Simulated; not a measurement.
A run. Input:

Input:
```yaml
crystal:
  lattice:
    - [5.5091928174, 0.0, 0.0]
    - [0.0, 5.5091928174, 0.0]
    - [0.0, 0.0, 5.5091928174]
  atoms:
    - { symbol: Ga, position: [0.25, 0.0, 0.5] }
    - { symbol: Ga, position: [0.5, 0.25, 0.0] }
    - { symbol: Ga, position: [0.5, 0.75, 0.0] }
    - { symbol: Ga, position: [0.75, 0.0, 0.5] }
    - { symbol: Ga, position: [0.0, 0.5, 0.75] }
    - { symbol: Ga, position: [0.0, 0.5, 0.25] }
    - { symbol: N, position: [0.25, 0.5, 0.0] }
    - { symbol: N, position: [0.0, 0.25, 0.5] }
    - { symbol: N, position: [0.0, 0.75, 0.5] }
    - { symbol: N, position: [0.75, 0.5, 0.0] }
    - { symbol: N, position: [0.5, 0.0, 0.75] }
    - { symbol: N, position: [0.5, 0.0, 0.25] }
kpoints:
  mp_grid: { grid: [5, 5, 5] }
  band_path:
    path:
      - [[0.0, 0.0, 0.0], [0.0, 0.5, 0.0], [0.5, 0.5, 0.0], [0.0, 0.0, 0.0], [0.5, 0.5, 0.5], [0.0, 0.5, 0.0]]  # Γ-X-M-Γ-R-X
      - [[0.5, 0.5, 0.5], [0.5, 0.5, 0.0]]  # R-M
      - [VBM, CBM]
    npoints: 18
hamiltonian:
  xc: r2scan
  pseudopotentials: { kind: paw }
scf:
  n_extra_bands: 24
  convergence: { dr2_threshold: 0.0000000001 }
  occupations: { method: fixed }
checkpoint: { write: static.run }
output:
  forces: true
  stress: true
  eigenvalues: true
  cutoff_correction: 700 eV
  dos:
    e_range: [-15.0, 12.0]
    de: 0.05
    nscf_kmesh: { grid: [8, 8, 8] }
    projected: { site_lists: { cell: [Ga, N] } }
```

Output (shortened):

```
Pseudopotential: Ga, paw, valence charge 13
Pseudopotential: N, paw, valence charge 5
Functional definition: r2SCAN
Crystal: 12 atoms, lattice volume = 167.211 Å³
Basis set: ecut = 500 eV, 4169 PW (Γ), exchange–correlation on 180×180×180 points (64 copies of the dense FFT grid, shifted against one another)
Bands: 78, of which v1, the nominal top of the filled ones, is band 54 counted from 1 (53 counted from 0)
Symmetry: 48 space group operations
Space group: Pm-3n (ITA 223), of the structure as read, at distance tolerance 5.5e-5 Å
k-points: 10 of 125
SCF iter   1: F=—  HF=-25056.079413 eV  |F-HF|=—  |Δ(HF+E_count)|=         —  Δρ=1.03e-2  dr2=9.00e-2  dr2_τ=5.82e-1  ethr=1.77e-3  ⟨swp⟩=4.9  Hψ=2438  notcnv=0  defer=217
preconditioner: auto → Resta (q_TF=auto, 2.537 Å⁻¹)
SCF iter   2: F=—  HF=-25056.262283 eV  |F-HF|=—  |Δ(HF+E_count)|=   1.83e-1  Δρ=4.88e-3  dr2=3.08e-2  dr2_τ=7.41e-4  ethr=8.33e-5  ⟨swp⟩=2.8  Hψ=1483  notcnv=0  defer=211
SCF iter   3: F=—  HF=-25056.260342 eV  |F-HF|=—  |Δ(HF+E_count)|=   1.94e-3  Δρ=3.06e-3  dr2=8.83e-3  dr2_τ=3.22e-4  ethr=2.85e-5  ⟨swp⟩=2.9  Hψ=1114  notcnv=0  defer=220
SCF iter   4: F=—  HF=-25056.260579 eV  |F-HF|=—  |Δ(HF+E_count)|=   2.37e-4  Δρ=3.35e-4  dr2=4.04e-4  dr2_τ=5.65e-5  ethr=8.17e-6  ⟨swp⟩=2.4  Hψ=918  notcnv=0  defer=220
SCF iter   5: F=—  HF=-25056.260824 eV  |F-HF|=—  |Δ(HF+E_count)|=   2.45e-4  Δρ=2.18e-4  dr2=1.11e-4  dr2_τ=3.18e-6  ethr=3.74e-7  ⟨swp⟩=2.0  Hψ=793  notcnv=0  defer=196
SCF iter   6: F=—  HF=-25056.260950 eV  |F-HF|=—  |Δ(HF+E_count)|=   1.26e-4  Δρ=9.39e-5  dr2=1.26e-5  dr2_τ=9.06e-7  ethr=1.02e-7  ⟨swp⟩=2.1  Hψ=839  notcnv=0  defer=191
SCF iter   7: F=—  HF=-25056.260955 eV  |F-HF|=—  |Δ(HF+E_count)|=   4.30e-6  Δρ=2.87e-5  dr2=1.46e-6  dr2_τ=8.54e-8  ethr=1.17e-8  ⟨swp⟩=2.0  Hψ=1119  notcnv=0  defer=177
SCF iter   8: F=—  HF=-25056.260910 eV  |F-HF|=—  |Δ(HF+E_count)|=   4.50e-5  Δρ=8.72e-6  dr2=1.22e-7  dr2_τ=9.73e-10  ethr=1.35e-9  ⟨swp⟩=2.0  Hψ=819  notcnv=0  defer=177
SCF iter  10: F=-25056.260910 eV  HF=-25056.260910 eV  |F-HF|=2.18e-11  |Δ(HF+E_count)|=  2.33e-10  Δρ=5.35e-8  dr2=3.80e-12  dr2_τ=5.95e-13  ethr=1.00e-12  ⟨swp⟩=10.5  Hψ=4714  notcnv=0
SCF 1 converged in 10 iterations: F = -25056.260910 eV  dr2 = 3.80e-12
NSCF: frozen V_eff on 20 k-points
NSCF: frozen V_eff on 20 k-points
NSCF: frozen V_eff on 20 k-points
NSCF: frozen V_eff on 17 k-points
NSCF: frozen V_eff on 3 k-points
NSCF: frozen V_eff on 3 k-points
NSCF: frozen V_eff on 3 k-points
NSCF: frozen V_eff on 3 k-points
NSCF: frozen V_eff on 3 k-points
NSCF: frozen V_eff on 129 k-points
NSCF: frozen V_eff on 35 k-points
SCF converged after 10 iterations
Free energy (F): -25056.260910 eV
Harris-Foulkes:  -25056.260910 eV  (|F-HF|=2.18e-11)
Internal energy: -25056.260910 eV  (E = F + TS)
E sigma→0 (E₀):  -25056.260910 eV
Estimated correction to a cutoff of 700 eV: -0.021090 eV
Fermi energy:    6.945655 eV
--- Per-component energies (eV) ---
  E_band       = -368.574123
  E_kinetic    = 1480.370090
  E_local      = -14245.320776  (includes V_loc(G=0)·N_el)
  E_nonlocal   = 2860.167404
  E_hartree    = 6531.956090
  E_xc         = -728.148931
  E_vxc        = -859.233661  (∫ρ·V_xc dr)
  E_paw        = -12825.039229  (= ΣΔE_a)
  E_vpaw       = -2716.072934  (= ΣTr[D̂ρ^β])
  E_aug_tail   = -0.000119  (compensation charges beyond the density's cutoff)
  E_vtau       = 47.603649  (kinetic-family band-sum trace: ∫τ·v_τ [+ j·A + Jᵃ·Aᵃ] dr)
  E_ewald      = -8126.149631
  E_core_change = -4.095807  (= ΣΔE_core)
  E_smearing   =  0.000000  (= −TS)
  E_closure    = 0.000000  (closes the sum)
  Σ components = -25056.260910   (vs F -25056.260910, Δ=0.00e0)
  [band-id]    e_kinetic+e_local+e_nonlocal+2·e_hartree+e_vxc+e_vpaw+e_augmentation_tail+e_vtau = -368.574168   (vs E_band -368.574123, Δ=-4.55e-5)
--- Forces (eV/Å), atoms counted from 1 ---
  atom   1  Ga     0.00000000     0.00000000     0.00000000
  atom   2  Ga     0.00000000     0.00000000     0.00000000
  atom   3  Ga     0.00000000     0.00000000     0.00000000
  atom   4  Ga     0.00000000     0.00000000     0.00000000
  atom   5  Ga     0.00000000     0.00000000     0.00000000
  atom   6  Ga     0.00000000     0.00000000     0.00000000
  atom   7  N      0.00000000     0.00000000     0.00000000
  atom   8  N      0.00000000     0.00000000     0.00000000
  atom   9  N      0.00000000     0.00000000     0.00000000
  atom  10  N      0.00000000     0.00000000     0.00000000
  atom  11  N      0.00000000     0.00000000     0.00000000
  atom  12  N      0.00000000     0.00000000     0.00000000
  max |Σ_I F_I| component: 2.26e-17 eV/Å
--- Stress (GPa, compression-positive) ---
        0.000394       0.000000       0.000000
        0.000000       0.000394       0.000000
        0.000000       0.000000       0.000394
  P = ⅓ Tr σ = 0.0004 GPa (0.004 kbar)
--- Band table (eV; the first three rows and the last of 10) ---
  k-point 0: bands = ["-9.8139", "-8.9277", "-8.9277", "-8.7457", "-8.7457", "-8.7457", "-7.1183", "-7.1183", "-7.0560", "-7.0560", "-7.0560", "-6.8899", "-6.8899", "-6.8899", "-6.8483", "-6.8483", "-6.8483", "-6.8332", "-6.8311", "-6.7818", "-6.7818", …
  k-point 1: bands = ["-9.7350", "-9.0325", "-8.8920", "-8.7419", "-8.7419", "-8.7278", "-7.1298", "-7.1199", "-7.0426", "-7.0426", "-7.0071", "-6.9067", "-6.9067", "-6.8827", "-6.8415", "-6.8367", "-6.8367", "-6.8318", "-6.8300", "-6.7922", "-6.7922", …
  k-point 2: bands = ["-9.5258", "-9.2614", "-8.8116", "-8.7434", "-8.7357", "-8.7357", "-7.1310", "-7.1246", "-7.0043", "-7.0043", "-6.9479", "-6.9479", "-6.8983", "-6.8637", "-6.8412", "-6.8317", "-6.8304", "-6.8304", "-6.8258", "-6.7986", "-6.7986", …
  k-point 9: bands = ["-9.1190", "-8.9928", "-8.9928", "-8.8420", "-8.8420", "-8.8051", "-6.9903", "-6.9903", "-6.9676", "-6.9446", "-6.9446", "-6.9219", "-6.9219", "-6.8799", "-6.8799", "-6.8792", "-6.8675", "-6.8518", "-6.8518", "-6.7992", "-6.7961", …
```

Cost: very roughly 4 core-minutes on shared cores.

The start of the workflow was typed in or built on a structure type; neither database checked (COD, Materials Project) lists it. It is not the phase usual at ambient conditions (space group No. 186, 216). The cell was relaxed with r²SCAN under the symmetry of its start; its stability against distortions is not shown here. Scalar-relativistic: spin–orbit coupling is off unless named, which matters more the heavier the elements.

Potentials: the later of the program's two PAW sets.

The program is a plane-wave DFT code.
